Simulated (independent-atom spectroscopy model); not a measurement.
# X-ray reflectivity of La / Si

Simulated: specular X-ray reflectivity by Parratt recursion with Névot-Croce roughness and Henke factors; no beam divergence or background; θ is the grazing angle of incidence, not 2θ. Photon energy 8047.8 eV; layers from the top.

```csv
layer,density (g/cm³),thickness (nm),roughness of its top (nm)
La,5.95,30.7,0.15
Si,2.33,substrate,0.35
```

(θ (°), log₁₀ R): (0.080, -0.04), (0.110, -0.06), (0.140, -0.07), (0.170, -0.09), (0.200, -0.12), (0.230, -0.16), (0.260, -0.21), (0.290, -0.30), (0.320, -0.51), (0.350, -0.86), (0.380, -1.00), (0.410, -1.33), (0.440, -1.59), (0.470, -1.51), (0.500, -1.69), (0.530, -2.11), (0.560, -2.08), (0.590, -1.95), (0.620, -2.13), (0.650, -2.57), (0.680, -2.53), (0.710, -2.32), (0.740, -2.42), (0.770, -2.81), (0.800, -2.98), (0.830, -2.68), (0.860, -2.65), (0.890, -2.92), (0.920, -3.34), (0.950, -3.10), (0.980, -2.90), (1.010, -3.00), (1.040, -3.41), (1.070, -3.55), (1.100, -3.22), (1.130, -3.14), (1.160, -3.37), (1.190, -3.81), (1.220, -3.63), (1.250, -3.37)

The reflectivity stays below one half from 0.32° on. Away from its ends the grid shows 7 minima deeper than 0.02 in log₁₀ R, and log₁₀ R is -3.4 at 1.25°.
